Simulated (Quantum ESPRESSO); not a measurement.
## Band energies of Pb₂SeS

```
Pb2SeS
1.0
    4.23999     0.00000     0.00000
    0.00000     4.23999     0.00000
    0.00000     0.00000     6.01945
S Se Pb
1 1 2
Cartesian
  0.00000   0.00000   3.00973
  2.12000   2.12000   0.00000
  0.00000   0.00000   0.00000
  2.12000   2.12000   3.00973
```

PBE (stringent potentials; pw.x of Quantum ESPRESSO, ONCV potentials, scalar-relativistic); path ΓXMΓZRAZ,XR,MA; energies in eV from the valence-band maximum.

```csv
k (1/Å),point,band 33,band 34,band 35,band 36,band 37,band 38,band 39,band 40
0.00,Γ,-3.48,-3.48,-2.16,-2.16,-2.13,3.66,4.76,4.90
0.25,,-3.25,-3.01,-2.34,-2.00,-1.67,3.44,3.74,3.84
0.62,,-3.32,-2.22,-1.67,-1.44,-0.52,1.11,1.92,2.12
0.74,X,-3.66,-1.93,-1.81,-0.97,-0.75,1.23,1.41,2.09
0.85,,-3.65,-2.26,-2.23,-0.96,-0.83,1.37,1.40,2.60
1.16,,-4.21,-3.67,-3.50,-2.58,-2.54,3.61,3.83,3.95
1.48,M,-5.28,-3.55,-3.50,-3.50,-3.39,3.65,3.65,5.22
1.69,,-4.46,-3.71,-3.38,-3.34,-2.80,3.79,3.85,4.26
2.01,,-4.49,-2.87,-2.83,-1.78,-1.00,1.95,2.36,4.42
2.22,,-3.94,-2.47,-2.43,-2.07,-1.14,2.32,3.33,4.13
2.53,Γ,-3.48,-3.48,-2.16,-2.16,-2.13,3.66,4.76,4.90
2.92,,-3.11,-2.98,-2.60,-2.60,-1.10,1.91,3.40,4.14
3.05,Z,-2.90,-2.82,-2.82,-1.88,-1.77,2.20,2.47,4.42
3.16,,-2.84,-2.78,-2.78,-1.82,-1.71,2.14,2.38,4.20
3.48,,-2.27,-2.25,-2.24,-1.06,-0.97,1.22,1.29,2.74
3.69,,-1.85,-1.81,-1.76,-0.30,-0.28,0.36,0.54,1.78
3.79,R,-1.78,-1.73,-1.67,-0.11,0.00,0.16,0.28,1.62
4.00,,-2.60,-2.18,-2.16,-0.90,-0.71,0.79,0.99,2.27
4.32,,-4.08,-4.03,-3.86,-1.18,-0.90,1.69,1.72,4.03
4.53,A,-4.65,-4.36,-4.36,-1.17,-0.89,1.93,1.93,4.38
4.80,,-4.17,-3.53,-3.38,-1.20,-0.94,1.65,1.69,3.69
4.97,,-3.86,-2.22,-2.21,-1.17,-1.00,1.45,1.53,2.56
5.23,,-3.27,-2.02,-2.02,-1.01,-0.95,1.51,1.52,2.49
5.49,,-2.85,-2.79,-2.73,-1.84,-1.73,2.16,2.41,4.33
5.58,Z,-2.90,-2.82,-2.82,-1.88,-1.77,2.20,2.47,4.42
5.58,X,-3.66,-1.93,-1.81,-0.97,-0.75,1.23,1.41,2.09
5.89,,-2.56,-1.85,-1.72,-0.66,-0.41,0.70,0.72,1.80
6.10,R,-1.78,-1.73,-1.67,-0.11,0.00,0.16,0.28,1.62
6.10,M,-5.28,-3.55,-3.50,-3.50,-3.39,3.65,3.65,5.22
6.31,,-5.15,-3.71,-3.71,-2.80,-2.75,3.86,3.86,4.10
6.63,A,-4.65,-4.36,-4.36,-1.17,-0.89,1.93,1.93,4.38
```

The PBE gap is direct, 0.16 eV at R.

Spin-orbit coupling is left out; with 6p states at a band edge it can lower the gap by many tenths of an eV, most of a small gap. So small a PBE gap in heavy elements may be inverted, where one-shot corrections to single bands mislead.

Geometry relaxed with PBEsol.

The structure is a Materials Project entry; no match was found in the copy of COD used, and its stability was not checked.
